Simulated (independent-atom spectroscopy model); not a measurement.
## X-ray reflectivity of La₂O₃ / Al₂O₃

Model calculation of the specular X-ray reflectivity by Parratt recursion with Névot-Croce roughness and Henke factors; no beam divergence or background; θ is the grazing angle of incidence, not 2θ. Photon energy 8047.8 eV; layers from the top.

```csv
layer,density (g/cm³),thickness (nm),roughness of its top (nm)
La₂O₃,6.11,29.2,0.93
Al₂O₃,3.95,substrate,0.81
```

(θ (°), log₁₀ R): (0.080, -0.03), (0.110, -0.05), (0.140, -0.06), (0.170, -0.08), (0.200, -0.10), (0.230, -0.13), (0.260, -0.17), (0.290, -0.24), (0.320, -0.39), (0.350, -0.75), (0.380, -1.04), (0.410, -1.21), (0.440, -1.58), (0.470, -1.73), (0.500, -1.74), (0.530, -1.96), (0.560, -2.30), (0.590, -2.34), (0.620, -2.29), (0.650, -2.45), (0.680, -2.79), (0.710, -2.92), (0.740, -2.80), (0.770, -2.85), (0.800, -3.12), (0.830, -3.43), (0.860, -3.37), (0.890, -3.27), (0.920, -3.40), (0.950, -3.73), (0.980, -3.96), (1.010, -3.80), (1.040, -3.75), (1.070, -3.93), (1.100, -4.31), (1.130, -4.45), (1.160, -4.25), (1.190, -4.23), (1.220, -4.46), (1.250, -4.88), (1.280, -4.92), (1.310, -4.70), (1.340, -4.71), (1.370, -4.99), (1.400, -5.45), (1.430, -5.40), (1.460, -5.17), (1.490, -5.21), (1.520, -5.52), (1.550, -6.04)

The reflectivity stays below one half from 0.32° on. Away from its ends the grid shows 7 minima deeper than 0.02 in log₁₀ R, and log₁₀ R is -6.0 at 1.55°.
